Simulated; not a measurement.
**AcBi₂ (fluorite structure)**

Level of theory: DFT, PBEsol, scalar-relativistic, no spin polarisation; plane waves to 600 eV with PAW datasets, 8×8×8 k-mesh, Gaussian smearing of 0.05 eV. The datasets are the program's generated set soft_2.

```
Ac Bi
1.0
     0.00000    3.94584    3.94584
     3.94584    0.00000    3.94584
     3.94584    3.94584    0.00000
Ac Bi
1 2
Direct
  0.00000 0.00000 0.00000
  0.25000 0.25000 0.25000
  0.75000 0.75000 0.75000
```

The cell came from substitution into a structure type; no database entry of this phase was matched, which doesn't show that none exists.

At this volume the pressure is -0.97 GPa; it isn't quite the equilibrium of this level of theory.

The cell has space group Fm-3m (read at 0.01 Å). In it the stress is -0.97, -0.97, -0.97, 0.00, 0.00, 0.00 GPa and the largest force component 0.000 eV/Å. Each change below starts from this cell, without further relaxation. Stress is in GPa, positive in compression, in the order xx, yy, zz, yz, xz, xy; energies are counted from the cell above and are free energies with the smearing's entropy, which match forces and stress in a metal.

What happens when atom 2 (Bi) is moved by 0.05 Å along y?

The energy changes by 3.2 meV per cell, and the force on it along the shift is -0.128 eV/Å (−F/u = 2.55 eV/Å²). Stress: -0.94, -0.98, -0.94, 0.00, -0.26, 0.00.
| atom | Fx (eV/Å) | Fy | Fz |
| --- | --- | --- | --- |
| Ac1 | 0.000 | 0.104 | 0.000 |
| Bi2 | 0.000 | -0.128 | 0.000 |
| Bi3 | 0.000 | 0.024 | 0.000 |
In a harmonic crystal the energy would rise by −½F·u = ½ × 2.55 × 0.05² eV = 3.2 meV, which matches.

No spin–orbit coupling, a notable omission for heavy elements.

Of two timed runs behind this (PBEsol single point; inputs of 3 atoms), the shorter needed 19 s of wall time and the longer 21 s, on 4 threads (processor not recorded). The program was a development build.
